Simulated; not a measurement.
TiAl:
```yaml
crystal:
  lattice:
    - [2.79454, 0.00000, 0.00000]
    - [0.00000, 2.79454, 0.00000]
    - [0.00000, 0.00000, 4.03889]
  atoms:
    - { symbol: Ti, position: [0.50000, 0.50000, 0.50000] }
    - { symbol: Al, position: [0.00000, 0.00000, 0.00000] }
```

This is the PBEsol-relaxed structure.

Task: All from DFT-PBEsol with PAW potentials, unless another level is named. Give the vibrational entropy at 300 K.

Result: 23.9 J/(K·mol of atoms).

Task: Give the Debye temperature from the elastic constants.

Result: 558 K.

Task: Next, the highest zone-centre frequency?

Result: 312 cm^-1.

Space group P4/mmm (L1₀ or tetragonal B2). The cell was relaxed with PBEsol under the symmetry of its start. No spin polarisation was allowed. As this level gives no gap, shear constants depend on the k-mesh and smearing (Fermi–Dirac, 0.1 eV here). As this level gives no gap, phonon frequencies hold no LO–TO term and depend on the k-mesh and smearing (Fermi–Dirac, 0.1 eV here).

Potentials: the earlier of the program's two PAW sets. The files were generated under PBE; for other functionals the program regenerates the frozen cores, and for LDA and PBEsol the local potential too.
